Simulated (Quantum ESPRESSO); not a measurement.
**Quadrupole interaction in Ba2TaBiO6**

```xyz
10
Lattice="0.0000 4.3435 4.3435 4.3435 0.0000 4.3435 4.3435 4.3435 0.0000" Properties=species:S:1:pos:R:3 pbc="T T T"
Ba     2.1717     2.1717     2.1717
Ba     6.5152     6.5152     6.5152
Ta     4.3435     4.3435     4.3435
Bi     0.0000     0.0000     0.0000
O      6.3483     4.3435     4.3435
O      2.3387     4.3435     4.3435
O      4.3435     6.3483     4.3435
O      4.3435     2.3387     4.3435
O      4.3435     4.3435     6.3483
O      4.3435     4.3435     2.3387
```
Geometry: a computed entry of the Materials Project; it was not checked against measured cells. It is Ba2TaBiO6 in Fm-3m; whether this form has been observed was not checked. Stability against distortions was not tested. The run has no spin polarisation.

Computed: field gradients by a PBE PAW density (pw.x of a modified build of Quantum ESPRESSO, JTH datasets) with the all-electron reconstruction of Petrilli and co-workers, 22.5 Ha, k-mesh 5×5×5 through Γ.

```
site                         site symmetry  Vzz (10²¹ V/m²)   η_Q  ∣C_Q∣ (MHz)
---------------------------  -------------  ---------------  ----  -----------
Ba (atoms 1, 2)                       -43m                0     –    0 (¹³⁷Ba)
Ta (atom 3)                           m-3m                0     –    0 (¹⁸¹Ta)
Bi (atom 4)                           m-3m                0     –    0 (²⁰⁹Bi)
O (atoms 5, 6, 7, 8, 9, 10)            4mm             1.86  0.00   1.15 (¹⁷O)
```

Quadrupole moments taken as inputs (sizes, barn, from the tables of PySCF and pymatgen): ¹³⁷Ba 0.245, ¹⁸¹Ta 3.17, ²⁰⁹Bi 0.516, ¹⁷O 0.0256.

Convention: |Vzz| is the largest principal value, η_Q = (Vxx − Vyy)/Vzz, |C_Q| = |eQVzz/h|. Cores are frozen. Against all-electron runs on small test molecules, this scheme's |Vzz| missed by −2 to +6 % on O. The structure is static (0 K, no zero-point motion).
